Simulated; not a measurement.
Property card for Bi2Te3

Bi2Te3:
```
Bi2Te3
1.0
    4.43351     0.00000     0.00000
   -2.21676     3.83954     0.00000
    0.00000     0.00000    11.14299
Bi Te
2 3
Direct
  0.33333   0.66667   0.18493
  0.66667   0.33333   0.81507
  0.00000   0.00000   0.00000
  0.33333   0.66667   0.66039
  0.66667   0.33333   0.33961
```

Space group P-3m1 (No. 164), La2O3 or Ni2Al3 type; conventional cell a = b = 4.434 Å, c = 11.143 Å, α = β = 90.00°, γ = 120.00°.

Method: DFT-PBE with PAW potentials. Structure relaxed to zero pressure with the same functional. Other levels are named where they apply.

**Cell and energy**

| Item | Result |
|---|---|
| Volume per atom | 37.94 Å³ |
| Density | 7.01 g/cm³ |
| Formation energy from the elements (no fitted shifts) | -237 meV/atom |

**Electronic structure**

| Property | Result |
|---|---|
| Band gap | 0.73 eV (indirect) |
| Valence-band maximum | off the standard path, at k = (0.000, 0.133, 0.375) in fractions of the reciprocal vectors |
| Conduction-band minimum | at Γ |
| Smallest direct gap on the standard path | 0.79 eV |
| Electron effective mass | 0.083, 0.083, 0.65 mₑ (principal values) |
| Hole effective mass | 0.23, 0.50, 1.3 mₑ (principal values) |

A made-up cell: these elements were put on the sites of a structure type; neither database checked (COD, Materials Project) lists it. It is not the phase usual at ambient conditions (space group No. 166). The cell was relaxed with PBE under the symmetry of its start; whether a distortion lowers the energy is not shown. The references are the lowest solids computed at this level, not always the standard phases. Spin–orbit coupling is left out wherever it is not named.

Potentials: the earlier of the program's two PAW sets.
